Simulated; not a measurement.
Cr$_{2}$OSeTe:
```xyz
5
Lattice="3.9265 0.0000 0.0000 0.0000 3.9265 0.0000 0.0000 0.0000 33.0000" Properties=species:S:1:pos:R:3 pbc="T T F"
O      0.0000     0.0000    16.2095
Cr     1.9632     0.0000    16.3653
Cr     0.0000     1.9632    16.3653
Te     1.9632     1.9632    18.2884
Se     1.9632     1.9632    14.7116
```
The run is spin-polarised; directions of the spins, atom by atom: 0 ↑ ↓ 0 0.
The layer is periodic in x and y and isolated along z.

Relaxed with PBE. Special points in fractions of this cell's reciprocal vectors: M (0.500, 0.500, 0.000); Γ (0.000, 0.000, 0.000); X (0.000, 0.500, 0.000).

Question: List the band energies nearest the Fermi level at these points for DFT-PBE with PAW potentials.

Answer: In eV from the Fermi level; about four levels below and three above (degenerate sets whole), none deeper than 8.9 eV; points with the same levels are listed once.

| k | below | above |
|---|---|---|
| M ↑ | -2.79 -1.92 -1.15 -0.46 | 0.06 1.56 1.67 |
| Γ ↑ | -1.20 -1.01 -0.61 -0.04 | 0.93 1.11 1.82 |
| X ↑ | -2.26 -2.25 -1.84 -1.64 | 0.02 0.49 0.61 |
| X ↓ | -1.87 -1.43 -0.67 -0.36 | 0.86 1.08 1.39 |

Space group P4mm (V2Se2O-type). The layer was typed in or built on a layer type; whether it exists free-standing was not checked. Symmetry was held in the PBE relaxation, as lowered by the spin order; its stability against distortions is not shown here. Magnetic state: antiferromagnetic, chosen from 5 collinear starts compared on coarse meshes (ties went to the first, and starts can fall back to one state), not a proven ground state. No Hubbard U is applied. The compound may be a true metal, but semilocal functionals without U, or a wrong spin order, can also close a gap. Point labels and valley counts follow the cell and symmetry of the run, lower than the named group. Scalar-relativistic: spin–orbit coupling is off unless named, which matters more the heavier the elements.

Potentials: the later of the program's two PAW sets.
